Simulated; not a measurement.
CoN (zinc blende, F-43m), the unnamed program at the PBEsol level (PAW), all energies at zero smearing, with the estimated change up to a 700 eV cutoff added, with one set of potentials and settings (totals compare only within such a set). Cell of 2 atoms (1 Co, 1 N): -5471.525 eV.

```csv
element,reference phase,E (eV/atom)
Co,"P6_3/mmc, 2 atoms in the cell, spin-polarised",-5092.9959
N,"P2_13, 8 atoms in the cell",-378.4882
```

Formation energy per atom, worked out: (-5471.525 − 1×(-5092.9959) − 1×(-378.4882))/2 = -0.020 eV/atom (-2 kJ per mol of atoms), at 0 K, without zero-point energy or fitted corrections.

The workflow started from a Materials Project entry (that database holds measured and hypothetical structures alike); the Crystallography Open Database copy checked does not list it. Whether it is the stable phase at ambient conditions was not checked. The cell was relaxed with PBEsol under the symmetry of its start; whether a distortion lowers the energy is not shown. The run is not spin-polarised. The references are the lowest solids computed at this level, not always the standard phases (solids in place of the gases).

Potentials: the later of the program's two PAW sets.
